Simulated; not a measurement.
Problem. Each is relaxed and computed with r²SCAN in a plane-wave PAW code. Which is the only metal?
A. EuGe, Cmcm (Eu on 4c, Ge on 4c)
B. GaGeTe, R-3m (Ga on 6c, Ge on 6c, Te on 6c)
C. BaGaGeH, P3m1 (Ba on 1b, Ga on 1a, Ge on 1c, H on 1a)
D. SiGe, Pmma (Si on 2e, Si on 2f, Ge on 2e, Ge on 2f)

Solution. A, EuGe, Cmcm (Eu on 4c, Ge on 4c). EuGe: metal; SiGe: gap 0.55 eV (indirect); GaGeTe: gap 0.60 eV (direct); BaGaGeH: gap 0.56 eV. The 4f shell is in the valence, and the state reached may lie above the lowest one. Spin orders computed, not proven ground states: EuGe, Cmcm (Eu on 4c, Ge on 4c) ferromagnetic. Typed or built starts, not in the databases checked: SiGe, Pmma (Si on 2e, Si on 2f, Ge on 2e, Ge on 2f). Standing as an ambient phase not checked: EuGe, Cmcm (Eu on 4c, Ge on 4c); GaGeTe, R-3m (Ga on 6c, Ge on 6c, Te on 6c); BaGaGeH, P3m1 (Ba on 1b, Ga on 1a, Ge on 1c, H on 1a). Weakly bound layers, chains or molecules computed without a dispersion correction, so cells and soft constants are ill determined: GaGeTe, R-3m (Ga on 6c, Ge on 6c, Te on 6c). All cells were relaxed under the symmetry of their starts (and spin orders); stability against distortions was not tested throughout. No Hubbard U is applied. Spin–orbit coupling is left out wherever it is not named.

Potentials: the later of the program's two PAW sets.
